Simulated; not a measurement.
**How far is this NiRh from the hull?**

Method: DFT PBE, scalar-relativistic, plane waves, PAW. Settings: cutoff 420 eV, Γ-centred meshes spaced at most about 0.3 Å⁻¹, and about 0.25 Å⁻¹ or finer for metals (2π included), Gaussian smearing. No spin polarisation.

The zero of energy is the elements' standard structures at the same level; no fitted shifts are applied.

These are static total energies at zero pressure.

The competitors are the elements and 2 reference phases of this chemical system (from databases or known types: Ni3Rh, NiRh), relaxed at the same level; other known phases may be missing.

The candidate was reached from: WN type (Fm-3m).

Space group Fm-3m (No. 225). a = 4.853 Å, b = 4.853 Å, c = 4.853 Å, α = 90.00°, β = 90.00°, γ = 90.00°
```csv
atom,site,symmetry,x,y,z
Ni,4a,m-3m,0.0000,0.0000,0.0000
Rh,4b,m-3m,0.5000,0.0000,0.0000
```

Question: Where does it stand against these competitors?

Answer: Not stable. Its formation energy is 0.733 eV/atom. The lowest competing mixture at this composition is this:

```json
{"phase": "Ni", "space group": "-", "source": "element", "share of atoms": "0.5000", "ΔE_f (eV/atom)": "-0.0004"}
{"phase": "Rh", "space group": "-", "source": "element", "share of atoms": "0.5000", "ΔE_f (eV/atom)": "-0.0007"}
```

The lowest database cells of Ni (-0.0004) and Rh (-0.0007) lie slightly below the reference, hence the non-zero entries.

The mixture lies at -0.001 eV/atom, and the candidate lies 0.73 eV/atom above it. The candidate matches no cell in the subsets of the Crystallography Open Database and the Materials Project at hand. A phase this far over the hull is unlikely to be made. It has the rock salt type.
